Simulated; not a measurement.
C in space group Fd-3m (No. 227; C on 8b, C on 32e) at seven volumes, the unnamed program at the PBE level (PAW), atoms relaxed at each in a fixed cubic cell. One row is withheld.

```tsv
V (Å³/atom)	P (GPa)	gap on the k-mesh (eV)
20.343	9.43	4.71
21.013	5.83	4.73
21.684	?	?
22.355	0.01	4.68
23.025	-2.34	4.62
23.696	-4.37	4.57
24.367	-6.12	4.51
```

Question: Fit the shown pressures and predict the withheld one.

Answer: P = (3/2)B₀(x^(7/2) − x^(5/2))[1 + (3/4)(B′ − 4)(x − 1)] with x = (V₀/V)^(2/3). Least squares on the six rows gives V₀ = 22.356 Å³/atom, B₀ = 83.7 GPa, B′ = 3.77. At V = 21.684, x = 1.0206 and P = 2.71 GPa. The run itself gave 2.71 GPa.

Question: Do the same for the gap.

Answer: A parabola in y = ln(V/V₀) gives E_g = 4.67 + (-1.2)y + (-9)y² eV; at y = -0.0305 that is 4.71 eV. The run gave 4.74 eV.

This is not diamond, the usual carbon phase in this space group, but a hypothetical open framework: the diamond net with a C≡C pair inserted into every bond. The starting cell was built by geometry. The PBE relaxation kept the symmetry of its start; whether a distortion lowers the energy is not shown.

Potentials: the later of the program's two PAW sets.
